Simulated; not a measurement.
## PaRhGe (BaPtSb-type structure)

Method: PBEsol, scalar-relativistic; collinear spin; PAW, 420 eV, Γ-centred 8×8×10 mesh, 0.05 eV Gaussian smearing; PAW files: the program's generated set soft_2.

```
Pa Rh Ge
1.0
     4.35392    0.00000    0.00000
    -2.17696    3.77061    0.00000
     0.00000    0.00000    3.36902
Pa Rh Ge
1 1 1
Direct
  0.00000 0.00000 0.00000
  0.66667 0.33333 0.50000
  0.33333 0.66667 0.50000
```

This is a trial structure made by placing the elements on a prototype's sites, so it needn't be the stable form.

Magnetic state: non-magnetic, site spin moments none.

**Question.** Which orbitals carry the states at the Fermi level, and how many states are there?

**Answer.** Within 0.1 eV of it: Pa 5f 49 %, Pa 6d 28 %, Rh 4d 13 % (shares among the projected shells). The density of states at the Fermi level is about 1.7 states/eV per cell, averaged over 0.3 eV.

Density of states (tetrahedra, averaged over 0.3 eV; states/eV per cell of 3 atoms; energy in eV from the Fermi level; projections on Löwdin-orthogonalised atomic orbitals, summed over sites):

```csv
E,total,Pa 5f up,Pa 5f down,Rh 4d up,Rh 4d down,Ge 4p,Pa 6d up,Pa 6d down
-5.50,0.0,0.0,0.0,0.0,0.0,0.0,0.0,0.0
-5.20,0.8,0.0,0.0,0.1,0.1,0.2,0.1,0.1
-4.90,1.9,0.0,0.0,0.3,0.3,0.5,0.2,0.2
-4.60,4.5,0.1,0.1,0.8,0.8,1.3,0.5,0.5
-4.30,1.9,0.0,0.0,0.4,0.4,0.5,0.2,0.2
-4.00,2.3,0.0,0.0,0.6,0.6,0.5,0.2,0.2
-3.70,3.7,0.1,0.1,1.1,1.1,0.6,0.3,0.3
-3.40,3.7,0.1,0.1,1.2,1.2,0.5,0.2,0.2
-3.10,2.6,0.1,0.1,0.9,0.9,0.2,0.2,0.2
-2.80,6.1,0.1,0.1,2.2,2.2,0.3,0.3,0.3
-2.50,4.5,0.1,0.1,1.7,1.7,0.2,0.2,0.2
-2.20,3.8,0.1,0.1,1.3,1.3,0.2,0.3,0.3
-1.90,1.7,0.1,0.1,0.4,0.4,0.2,0.2,0.2
-1.60,2.6,0.2,0.2,0.5,0.5,0.4,0.3,0.3
-1.30,3.6,0.3,0.3,0.7,0.7,0.7,0.4,0.4
-1.00,2.8,0.3,0.3,0.4,0.4,0.6,0.3,0.3
-0.70,3.1,0.4,0.4,0.4,0.4,0.6,0.3,0.3
-0.40,2.2,0.4,0.4,0.2,0.2,0.4,0.2,0.2
-0.10,1.7,0.4,0.4,0.1,0.1,0.1,0.2,0.2
0.20,2.2,0.7,0.7,0.1,0.1,0.1,0.2,0.2
0.50,4.4,1.7,1.7,0.1,0.1,0.2,0.2,0.2
0.80,9.9,4.0,4.0,0.4,0.4,0.2,0.3,0.3
1.10,14.1,6.0,6.0,0.5,0.5,0.2,0.3,0.3
1.40,11.2,4.6,4.6,0.3,0.3,0.4,0.3,0.3
1.70,5.4,1.8,1.8,0.2,0.2,0.4,0.5,0.5
2.00,1.9,0.4,0.4,0.1,0.1,0.2,0.3,0.3
2.30,1.7,0.2,0.2,0.1,0.1,0.2,0.3,0.3
2.60,1.5,0.2,0.2,0.1,0.1,0.2,0.3,0.3
2.90,1.3,0.2,0.2,0.1,0.1,0.2,0.3,0.3
3.20,1.1,0.1,0.1,0.1,0.1,0.1,0.3,0.3
3.50,2.2,0.1,0.1,0.1,0.1,0.1,0.8,0.8
3.80,2.3,0.1,0.1,0.1,0.1,0.2,0.8,0.8
4.10,1.9,0.1,0.1,0.1,0.1,0.2,0.6,0.6
4.40,1.8,0.1,0.1,0.0,0.0,0.2,0.4,0.4
4.70,1.7,0.1,0.1,0.1,0.1,0.2,0.4,0.4
5.00,2.5,0.1,0.1,0.1,0.1,0.4,0.5,0.5
```

Scalar-relativistic only: spin–orbit splittings of the heavy atoms' levels are missing. The starting moments died out; a magnetic state reached from other starts isn't excluded.

Timing: a run of the calculation behind this (3 atoms in its input, 2 SCF iterations) took 41 s of wall time on 4 threads of Arm Neoverse V1. The command was `dft run input.yaml --threads 4 --pin off --max-ram 4096MiB --backend cpu --events-out ev --progress --plain --runs-dir out`. The host was shared, and the program was a development build.
